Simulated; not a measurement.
## PaOs₂ (AlB2-type structure)

Method: PBEsol, scalar-relativistic; collinear spin; PAW, 420 eV, 8×8×8 k-mesh, Gaussian smearing of 0.05 eV; PAW files: the program's generated set soft_2.

```xyz
3
Lattice="4.2604 0.0000 0.0000 -2.1302 3.6896 0.0000 0.0000 0.0000 3.7637" Properties=species:S:1:pos:R:3 pbc="T T T"
Pa    0.0000    0.0000    0.0000
Os    0.0000    2.4598    1.8819
Os    2.1302    1.2299    1.8819
```

This is a trial structure made by placing the elements on a prototype's sites, so it needn't be the stable form.

Magnetic state: non-magnetic, site spin moments none.

Which orbitals carry the states at the Fermi level, and how many states are there?

Within 0.1 eV of it: Os 5d 63 %, Pa 5f 25 %, Pa 6d 10 % (shares among the projected shells; no valence p shell of Os is among them; no valence p shell of Pa is among them). The density of states at the Fermi level is about 5.2 states/eV per cell, averaged over 0.3 eV.

Density of states (tetrahedra, averaged over 0.5 eV; states/eV per cell of 3 atoms; energy in eV from the Fermi level; projections on Löwdin-orthogonalised atomic orbitals, summed over sites):

```tsv
E	total	Os 5d up	Os 5d down	Pa 5f up	Pa 5f down	Pa 6d up
-6.60	0.3	0.0	0.0	0.0	0.0	0.0
-6.10	1.2	0.2	0.2	0.0	0.0	0.1
-5.60	1.8	0.4	0.4	0.0	0.0	0.2
-5.10	1.6	0.5	0.5	0.0	0.0	0.1
-4.60	3.9	1.3	1.3	0.1	0.1	0.3
-4.10	6.3	2.3	2.3	0.1	0.1	0.5
-3.60	3.3	1.3	1.3	0.1	0.1	0.2
-3.10	3.4	1.3	1.3	0.1	0.1	0.2
-2.60	2.5	0.8	0.8	0.1	0.1	0.2
-2.10	3.7	1.1	1.1	0.1	0.1	0.4
-1.60	4.0	1.4	1.4	0.1	0.1	0.3
-1.10	2.9	0.9	0.9	0.2	0.2	0.2
-0.60	4.1	1.2	1.2	0.5	0.5	0.2
-0.10	4.3	1.3	1.3	0.6	0.6	0.2
0.40	4.5	0.4	0.4	1.3	1.3	0.4
0.90	10.9	0.4	0.4	4.3	4.3	0.6
1.40	8.8	0.5	0.5	3.6	3.6	0.2
1.90	5.8	0.8	0.8	1.8	1.8	0.2
2.40	2.3	0.4	0.4	0.4	0.4	0.2
2.90	3.3	0.7	0.7	0.3	0.3	0.5
3.40	4.3	0.9	0.9	0.2	0.2	0.7
3.90	1.9	0.3	0.3	0.1	0.1	0.4
```

With 45 valence electrons in the calculation's cell and no magnetic order, the bands, two electrons each, can't all be full or empty: band theory demands a metal. (Only strong correlation, outside this picture, could make a Mott insulator of it.)

Scalar-relativistic only: spin–orbit splittings of the heavy atoms' levels are missing. The starting moments died out; a magnetic state reached from other starts isn't excluded.

Timing: the run behind this (3 atoms in its input, 2 SCF iterations) took 30 s of wall time on 4 threads (processor not recorded). Command: `dft run input.yaml --threads 4 --pin off --max-ram 4096MiB --backend cpu --events-out ev --progress --plain --runs-dir out`. The program was a development build.
